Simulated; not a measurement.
MgTl:
```cif
data_MgTl
_chemical_formula_sum 'Mg1 Tl1'
_space_group_name_H-M_alt 'P 1'
_space_group_IT_number 1
_cell_length_a 3.62341
_cell_length_b 3.62341
_cell_length_c 3.62341
_cell_angle_alpha 90.000
_cell_angle_beta 90.000
_cell_angle_gamma 90.000
loop_
_space_group_symop_operation_xyz
  'x, y, z'
loop_
_atom_site_label
_atom_site_type_symbol
_atom_site_fract_x
_atom_site_fract_y
_atom_site_fract_z
_atom_site_occupancy
Mg1 Mg 0.00000 0.00000 0.00000 1
Tl1 Tl 0.50000 0.50000 0.50000 1
```

Relaxed with plane-wave PAW PBEsol. Indices refer to the conventional cell of Pm-3m, a = 3.623 Å, b = 3.623 Å, c = 3.623 Å, α = 90.00°, β = 90.00°, γ = 90.00°.

Q: Simulate the powder diffraction pattern (Ag Kα, λ = 0.560885 Å; lines above 1 %) up to 2θ = 30°.

A: Simulated powder pattern, Ag Kα, λ = 0.560885 Å (kinematic, ideal powder, no thermal factors, no anomalous dispersion; the 30 strongest lines at most, above 1 %, up to 2θ = 30°):

```tsv
2θ (°)	d (Å)	I/Imax (%)	hkl
8.88	3.623	68	(100)
12.57	2.562	100	(110)
15.41	2.092	24	(111)
17.81	1.812	20	(200)
19.93	1.620	36	(210)
21.86	1.479	45	(211)
25.29	1.281	15	(220)
26.85	1.208	19	(221)+(300)
28.33	1.146	20	(310)
29.75	1.092	11	(311)
```

The workflow started from an entry of the Crystallography Open Database (COD). Its standing as an ambient phase is unchecked. The PBEsol relaxation kept the symmetry of its start; of distortions, only those at the zone centre were tested. Scalar-relativistic: spin–orbit coupling is off unless named, which matters more the heavier the elements.

Potentials: the later of the program's two PAW sets.
